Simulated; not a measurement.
Fe₃GeTe₂:
```xyz
6
Lattice="4.0531 0.0000 0.0000 -2.0265 3.5101 0.0000 0.0000 0.0000 37.0000" Properties=species:S:1:pos:R:3 pbc="T T F"
Fe     0.0000     0.0000    19.7337
Fe     0.0000     0.0000    17.2663
Fe     0.0000     2.3401    18.5000
Ge     2.0265     1.1700    18.5000
Te     0.0000     2.3401    21.0767
Te     0.0000     2.3401    15.9233
```
The run is spin-polarised; directions of the spins, atom by atom: ↑ ↑ ↑ 0 0 0.
The layer is periodic in x and y and isolated along z.

Relaxed with PBE. Special points in fractions of this cell's reciprocal vectors: Γ (0.000, 0.000, 0.000); M (0.500, 0.000, 0.000); K (0.333, 0.333, 0.000).

List the band energies nearest the Fermi level at these points for PBE in a plane-wave PAW code.

In eV from the Fermi level; about four levels below and three above (degenerate sets whole), none deeper than 8.9 eV; … stands for higher levels left out; points with the same levels are listed once.

```tsv
k	below	above
Γ ↑	-2.21 -2.21 -1.24 -1.24 -1.06	0.13 0.35 0.35
M ↑	-1.75 -1.57 -1.34 -0.88	0.20 1.60 1.85
K ↑	-1.51 -0.97 -0.46 -0.11	2.05 2.60 …
Γ ↓	-0.67 -0.67 -0.49 -0.49	0.41 0.75 0.75
M ↓	-1.55 -0.90 -0.81 -0.67	0.15 0.27 0.28
K ↓	-1.21 -0.84 -0.66 -0.22	0.19 0.30 0.43
```

Space group P-6m2 (Fe3GeTe2-type). The layer was typed in or built on a layer type; whether it exists free-standing was not checked. Symmetry was held in the PBE relaxation; whether a distortion lowers the energy is not shown. The final state is ferromagnetic, chosen from 2 collinear starts compared on coarse meshes (ties went to the first, and starts can fall back to one state), not a proven ground state. No Hubbard U is applied. Scalar-relativistic: spin–orbit coupling is off unless named, which matters more the heavier the elements.

Potentials: the later of the program's two PAW sets.
